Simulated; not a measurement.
An input (plane waves, PAW) for RaH₃ in the BiF3-type structure that has something wrong with it:

```yaml
crystal:
  lattice:
    - [0.0, 3.0859287433, 3.0859287433]
    - [3.0859287433, 0.0, 3.0859287433]
    - [3.0859287433, 3.0859287433, 0.0]
  atoms:
    - { symbol: Ra, position: [0.0, 0.0, 0.0] }
    - { symbol: H, position: [0.5, 0.5, 0.5] }
    - { symbol: H, position: [0.25, 0.25, 0.25] }
    - { symbol: H, position: [0.75, 0.75, 0.75] }
basis:
  ecutwfc: "50 eV"
  ecutrho_ratio: 5
kpoints:
  mp_grid: { grid: [10, 10, 10] }
hamiltonian:
  xc: pbesol
scf:
  occupations: { method: gaussian, width: 0.05 }
  max_iter: 75
output:
  forces: true
  stress: true
```

Launched as:
```sh
dft run input.yaml --threads 4 --pin off --max-ram 4096MiB --backend cpu --events-out ev --progress --plain --runs-dir out
```

**Question.** What is wrong with it?

**Answer.** A cutoff far too low. Against the sound input: basis.ecutwfc: 600 → "50 eV" (the cap on iterations is only a precaution).

What the program printed:

```
Warning: basis.ecutwfc = 50 eV is below the records' recommended 540 eV, and the density's cutoff is lower with it unless basis.ecutrho_ratio is high enough to keep the records' density cutoff: compare with a run at a higher cutoff
Warning: basis.ecutrho_ratio = 5 (ecutrho = 250 eV) is below the records' recommended 2700 eV
```

```
SCF iter   1: F=—  HF=-14531.247615 eV  |F-HF|=—  |Δ(HF+E_count)|=         —  Δρ=1.03e0  dr2=8.10e2  ethr=3.10e-3  ⟨swp⟩=1.0  Hψ=2237  notcnv=0
SCF iter   2: F=—  HF=-14048.636664 eV  |F-HF|=—  |Δ(HF+E_count)|=    4.83e2  Δρ=4.50e-1  dr2=1.05e2  ethr=3.10e-3  ⟨swp⟩=4.4  Hψ=3906  notcnv=0  defer=18
SCF iter   3: F=—  HF=-13971.797685 eV  |F-HF|=—  |Δ(HF+E_count)|=    7.68e1  Δρ=1.28e-1  dr2=1.35e1  ethr=3.10e-3  ⟨swp⟩=3.7  Hψ=2018  notcnv=0  defer=20
SCF iter   4: F=—  HF=-13966.674589 eV  |F-HF|=—  |Δ(HF+E_count)|=    5.12e0  Δρ=5.83e-2  dr2=3.74e0  ethr=3.10e-3  ⟨swp⟩=2.4  Hψ=1856  notcnv=0  defer=13
SCF iter   5: F=—  HF=-13965.698667 eV  |F-HF|=—  |Δ(HF+E_count)|=   9.76e-1  Δρ=6.45e-3  dr2=4.99e-2  ethr=3.10e-3  ⟨swp⟩=2.3  Hψ=1314  notcnv=0  defer=15
SCF iter   6: F=—  HF=-13965.689036 eV  |F-HF|=—  |Δ(HF+E_count)|=   9.63e-3  Δρ=2.44e-3  dr2=4.93e-3  ethr=2.17e-4  ⟨swp⟩=2.0  Hψ=906  notcnv=0  defer=18
SCF iter   7: F=—  HF=-13965.689492 eV  |F-HF|=—  |Δ(HF+E_count)|=   4.56e-4  Δρ=2.13e-3  dr2=5.99e-3  ethr=2.14e-5  ⟨swp⟩=1.4  Hψ=770  notcnv=0  defer=17
SCF iter   8: F=—  HF=-13965.688623 eV  |F-HF|=—  |Δ(HF+E_count)|=   8.70e-4  Δρ=2.11e-4  dr2=5.64e-5  ethr=2.14e-5  ⟨swp⟩=1.0  Hψ=743  notcnv=0  defer=17
SCF iter   9: F=—  HF=-13965.654161 eV  |F-HF|=—  |Δ(HF+E_count)|=   3.45e-2  Δρ=3.30e-4  dr2=1.27e-4  ethr=2.45e-7  ⟨swp⟩=2.3  Hψ=1103  notcnv=0  defer=16
SCF iter  10: F=—  HF=-13965.654143 eV  |F-HF|=—  |Δ(HF+E_count)|=   1.85e-5  Δρ=3.57e-5  dr2=1.39e-6  ethr=2.45e-7  ⟨swp⟩=1.0  Hψ=737  notcnv=0  defer=16
SCF iter  11: F=—  HF=-13965.654142 eV  |F-HF|=—  |Δ(HF+E_count)|=   1.84e-7  Δρ=1.13e-5  dr2=1.41e-7  ethr=6.05e-9  ⟨swp⟩=1.0  Hψ=737  notcnv=0  defer=16
SCF iter  12: F=-13965.654142 eV  HF=-13965.654142 eV  |F-HF|=4.73e-9  |Δ(HF+E_count)|=   1.86e-8  Δρ=2.56e-6  dr2=7.64e-9  ethr=4.35e-10  ⟨swp⟩=2.9  Hψ=1586  notcnv=0
```

```
SCF 1 converged in 12 iterations: F = -13965.654142 eV  dr2 = 7.64e-9
SCF converged after 12 iterations
Free energy (F): -13965.654142 eV
E sigma→0 (E₀):  -13965.650968 eV
Entropy (-TS):   -0.006349 eV (-1.587 meV/atom)
Fermi energy:    15.729525 eV
--- Forces (eV/Å), atoms counted from 1 ---
  atom   1  Ra     0.00000000     0.00000000     0.00000000
  atom   2  H      0.00000000     0.00000000     0.00000000
  atom   3  H      0.00000000     0.00000000     0.00000000
  atom   4  H      0.00000000     0.00000000     0.00000000
--- Stress (GPa, compression-positive) ---
      -10.730788       0.000000       0.000000
        0.000000     -10.730788       0.000000
        0.000000       0.000000     -10.730788
  P = ⅓ Tr σ = -10.7308 GPa (-107.308 kbar)
```

The run converged all the same; its pressure of -11 GPa shows the fault against the sound run's. Its energy lies 316580 meV/atom from the sound one. Run time: 0.56 s on 4 threads of Arm Neoverse N1, on a shared host, peak memory 0.25 GiB. The run before the change (PBEsol, 600 eV, 10×10×10 mesh) gave:

```tsv
run	P (GPa)	gap on the mesh (eV)	cell moment (μB)	largest force component (eV/Å)
sound	0.0	metal	–	0.000
spoiled	-10.7	metal	–	0.000
```

The start was a prototype's sites filled with these elements, not a measured cell.

Of that run: The cell is a metal with an odd number of electrons, and spin polarisation wasn't tried.
